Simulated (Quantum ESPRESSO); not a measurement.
```xyz
3
Lattice="3.7500 0.0000 0.0000 -1.8750 3.2476 0.0000 0.0000 0.0000 6.2348" Properties=species:S:1:pos:R:3 pbc="T T T"
Zr     0.0000     0.0000     0.0780
Se     1.8750     1.0825     4.6972
S      0.0000     2.1651     1.4596
```
The cell comes from the Materials Project (a computed structure). It is ZrSeS in P3m1; whether this form has been observed was not checked. Stability against distortions was not tested. Forces on the atoms reach 0.12 eV/Å at this level. The layers lie 3.2 Å apart; this gap hangs on dispersion, and neither it nor the stacking was checked against the measured crystal. The run has no spin polarisation.

A lattice sum over point charges, one formal value an element (Zr +4, Se -2, S -2), with no Sternheimer factor, costs far less than a self-consistent run. Taken along the main axis of each site's self-consistent tensor, it gives:

| site | V along that axis, point charges (a.u.) |
|---|---|
| Zr (atom 1) | -0.052 |
| Se (atom 2) | 0.007 |
| S (atom 3) | -0.018 |

How do the values of PBE PAW (JTH datasets; density from pw.x of a modified build of Quantum ESPRESSO, gradients reconstructed from it by a script) compare?


```
site  Vzz, PAW (a.u.)  PAW over point charges
----  ---------------  ----------------------
Zr             -0.110                     2.1
Se             -0.208                     -29
S               0.045                    -2.6
```
Along that axis the sign differs on Se, S.  Cores are frozen. Against all-electron runs on small test molecules, this scheme's |Vzz| missed by −3 % on S. Zr, Se had no test against all-electron runs.
